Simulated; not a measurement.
Mg2TeS as one 4-atom ordering (P3m1) on the wurtzite lattice, relaxed with r2SCAN in a plane-wave code. The symmetry is P3m1 (No. 156, trigonal); a = 4.292 Å, c = 6.981 Å in the conventional setting, 27.84 Å³ an atom. Around S lie 4 Mg at 2.44–2.55 Å; around Te lie 4 Mg at 2.72–2.80 Å; around Mg lie 1 S at 2.44 Å and 3 Te at 2.72 Å; around Mg lie 3 S at 2.55 Å and 1 Te at 2.80 Å.

The axes x, y and z are those of this cell:
```
S Te Mg
1.0
     4.29200    0.00000    0.00000
    -2.14600    3.71698    0.00000
     0.00000    0.00000    6.98121
S Te Mg
1 1 2
Direct
  0.66667 0.33333 0.00578
  0.33333 0.66667 0.49519
  0.66667 0.33333 0.65560
  0.33333 0.66667 0.09343
```

Unstrained: With PBE the gap is 1.578 eV and direct, at Γ. r2SCAN gives a direct gap of 2.150 eV at Γ. With HSE06 the gap is 2.389 eV and direct, at Γ. Meshes: PBE 12×12×4, r2SCAN 12×12×4, HSE06 6×6×4. Strains are changes of length per length. After each strain the atoms were relaxed again with r2SCAN in this cell and within any symmetry left, so distortions that break it or need a larger cell weren't tested; points keep the names that they have in the unstrained zone. Spin-unpolarised throughout. Whether this structure exists isn't addressed.

(1) Estimate what uniaxial +0.39 % along x, other directions held does to the gap.

(2) Estimate what isotropic +1.37 % on every length does to the gap.

Answers

(1) PBE: the gap goes from 1.578 to 1.566 eV (-0.012 eV); with r2SCAN the top three valence levels at Γ, grouped 2+1 from the top over 911 meV, become 1+1+1 over 902 meV. r2SCAN: the gap goes from 2.150 to 2.138 eV (-0.012 eV). HSE06: the gap goes from 2.389 to 2.377 eV (-0.013 eV). The r2SCAN energy rises by 0.1 meV an atom.

(2) PBE: the gap goes from 1.578 to 1.505 eV (-0.073 eV); with r2SCAN the top three valence levels at Γ, grouped 2+1 from the top over 911 meV, become 2+1 over 857 meV. r2SCAN: the gap goes from 2.150 to 2.074 eV (-0.076 eV). The r2SCAN energy rises by 6.4 meV an atom.

Spin-orbit coupling is left out, which matters wherever the heavy atoms make up the band edges.

The meshes of the hybrids are coarse, so their gaps aren't converged to the digits shown.

The splittings at Γ are without spin-orbit coupling, which is tenths of an eV in such compounds, regroups them and changes the shifts of the gap.

Wall time of the runs with 4 atoms in the input: PBE single point (2 runs), 5.1 to 11 s each on 4 threads; PBE band structure, 16 s on 2 threads; PBE relaxation, 17 s on 2 threads; r2SCAN single point (3 runs), 12 to 27 s each on 2 to 4 threads; r2SCAN relaxation, 40 s on 2 threads; HSE06 single point (2 runs), 1.8 to 2.7 min each on 2 to 4 threads. They ran on Arm Neoverse V1 (where recorded). Launch command of the longest: `dft run input.yaml --threads 2 --pin off --max-ram 2211MiB --backend cpu --events-out ev --progress --plain --runs-dir out`. The times give a sense of scale, and aren't a controlled comparison. Some hosts were shared, and the program was a development build.
